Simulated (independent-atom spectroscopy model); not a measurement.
## X-ray reflectivity of TiSi₂ / Al₂O₃

Calculated: specular X-ray reflectivity by Parratt recursion with Névot-Croce roughness and Henke factors; no beam divergence or background; θ is the grazing angle of incidence, not 2θ. Photon energy 10000 eV; layers from the top.

```tsv
layer	density (g/cm³)	thickness (nm)	roughness of its top (nm)
TiSi₂	3.76	15.1	0.96
Al₂O₃	3.95	substrate	0.94
```

(θ (°), log₁₀ R): (0.100, -0.01), (0.150, -0.03), (0.200, -0.06), (0.250, -1.02), (0.300, -1.40), (0.350, -1.86), (0.400, -2.30), (0.450, -2.53), (0.500, -2.72), (0.550, -3.01), (0.600, -3.34), (0.650, -3.53), (0.700, -3.67), (0.750, -3.89), (0.800, -4.18), (0.850, -4.43), (0.900, -4.57), (0.950, -4.73), (1.000, -4.98), (1.050, -5.28), (1.100, -5.48), (1.150, -5.61), (1.200, -5.82), (1.250, -6.12), (1.300, -6.41), (1.350, -6.57), (1.400, -6.74), (1.450, -7.00), (1.500, -7.33), (1.550, -7.60), (1.600, -7.76), (1.650, -7.97), (1.700, -8.29), (1.750, -8.65), (1.800, -8.89)

The reflectivity stays below one half from 0.25° on. Away from its ends the grid shows no minima deeper than 0.02 in log₁₀ R, and log₁₀ R is -8.9 at 1.8°.
